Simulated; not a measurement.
V3Si:
```yaml
crystal:
  lattice:
    - [4.67751, 0.00000, 0.00000]
    - [0.00000, 4.67751, 0.00000]
    - [0.00000, 0.00000, 4.67751]
  atoms:
    - { symbol: Si, position: [0.00000, 0.00000, 0.00000] }
    - { symbol: Si, position: [0.50000, 0.50000, 0.50000] }
    - { symbol: V, position: [0.25000, 0.00000, 0.50000], spin: 0.3 }
    - { symbol: V, position: [0.50000, 0.75000, 0.00000], spin: 0.3 }
    - { symbol: V, position: [0.75000, 0.00000, 0.50000], spin: 0.3 }
    - { symbol: V, position: [0.50000, 0.25000, 0.00000], spin: 0.3 }
    - { symbol: V, position: [0.00000, 0.50000, 0.75000], spin: 0.3 }
    - { symbol: V, position: [0.00000, 0.50000, 0.25000], spin: 0.3 }
```

Relaxed with r²SCAN.

Q: Which orbitals make up the states near the Fermi level in r²SCAN (plane waves, PAW)?

A: Within 0.5 eV of the Fermi level: V 3d 87 %. Projections are on Löwdin-orthogonalised atomic valence shells; empty p or d shells of many metals are not among them.

Q: Tabulate the density of states.

A: States/eV per cell of 8 atoms, in 0.25 eV bins, energy from the Fermi level.

```
E (eV)  total   V 3d  Si 3p  V 4s
------  -----  -----  -----  ----
-7.85    0.00   0.00   0.00  0.00
-7.60    0.00   0.00   0.00  0.00
-7.35    0.00   0.00   0.00  0.00
-7.10    0.00   0.00   0.00  0.00
-6.85    0.00   0.00   0.00  0.00
-6.60    0.00   0.00   0.00  0.00
-6.35    0.00   0.00   0.00  0.00
-6.10    0.00   0.00   0.00  0.00
-5.85    0.11   0.02   0.05  0.03
-5.60    0.84   0.15   0.40  0.25
-5.35    2.42   0.48   1.13  0.66
-5.10    4.96   1.19   2.24  1.17
-4.85    3.85   1.13   1.66  0.77
-4.60    1.95   0.66   0.82  0.32
-4.35    1.81   0.61   0.80  0.30
-4.10    2.80   0.97   1.28  0.43
-3.85    6.01   2.52   2.63  0.69
-3.60    5.06   2.33   2.08  0.52
-3.35    4.28   2.20   1.69  0.29
-3.10    6.11   3.12   2.63  0.21
-2.85    4.96   2.63   2.07  0.15
-2.60    4.47   2.87   1.27  0.23
-2.35    3.88   3.02   0.39  0.36
-2.10    7.90   6.35   0.62  0.56
-1.85   11.34   9.42   0.78  0.56
-1.60    8.57   7.49   0.47  0.30
-1.35    7.66   6.85   0.36  0.24
-1.10    6.81   6.14   0.22  0.24
-0.85    7.61   6.74   0.26  0.24
-0.60   10.19   8.84   0.44  0.26
-0.35   11.58   9.87   0.58  0.42
-0.10   11.93  10.29   0.51  0.44
0.15     7.34   6.51   0.21  0.24
0.40     2.71   2.50   0.07  0.02
0.65     3.53   3.23   0.12  0.02
0.90     4.59   4.21   0.15  0.03
1.15     5.00   4.59   0.15  0.06
1.40     5.27   4.83   0.15  0.09
1.65     5.95   5.43   0.16  0.13
1.90     7.51   6.91   0.20  0.13
2.15    10.72   9.97   0.29  0.15
2.40    13.91  12.93   0.38  0.23
2.65    13.95  12.78   0.39  0.35
2.90    12.84  11.77   0.31  0.35
```

Space group Pm-3n (A15 (Cr3Si type)). The r²SCAN relaxation kept the symmetry of its start. The final state is ferromagnetic, the only order run, not a proven ground state. Other orbital occupations within this spin state were not tried.

Potentials: the later of the program's two PAW sets.
